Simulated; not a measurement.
**Field gradients against strain in Mg$_{2}$Si**

```xyz
3
Lattice="0.0000 3.1950 3.1950 3.1950 0.0000 3.1950 3.1950 3.1950 0.0000" Properties=species:S:1:pos:R:3 pbc="T T T"
Mg    1.5975    1.5975    1.5975
Mg    4.7925    4.7925    4.7925
Si    0.0000    0.0000    0.0000
```

Atoms are numbered in the order listed.

The geometry is COD entry 9009039, unchecked; take it as a test cell. It differs from other determinations.

The calculation used DFT, LDA, all-electron PAW with datasets made for the crystal, scalar-relativistic.

The runs use a Γ-centred 11×11×11 k mesh, Fermi–Dirac smearing of 0.05 eV, cutoff 140 eV (chosen by the program for this cell), no spin polarisation.

The strain is applied along the Cartesian axes of the cell as listed (the other components stay zero). Fractional coordinates are held (clamped ions).

The columns are Cartesian components of the electric field gradient at the nuclei, in 10²¹ V/m².


```tsv
εzz	Vzz at Si3
-0.0200	-0.23
-0.0100	-0.12
0.0000	0.00
0.0200	0.24
```

Question: Fit the series and give the gradient–strain slopes.

Answer: Least-squares fits y = p0 + p1 x + p2 x² to the rows give Vzz at Si3: p1 = 11.8, p2 = 16. The slopes p1 are in 10²¹ V/m² per unit strain, for clamped ions.

Question: One run, at εzz = 0.0100, is withheld. Predict its row.

Answer: The fits give 0.12; the run gave 0.12.

Run times: 5 timed runs behind this (inputs of 3 atoms) took 7.6 to 20 s of wall time each (median 7.6 s), on one thread of Arm Neoverse V1 or Intel Xeon at 2.5 GHz (Skylake/Cascade Lake). Launch command: `dft run input.yaml --threads 1 --pin off --max-ram 4096MiB --backend cpu --events-out ev --progress --plain --runs-dir out`. The hosts were shared with other jobs. The program was a development build.
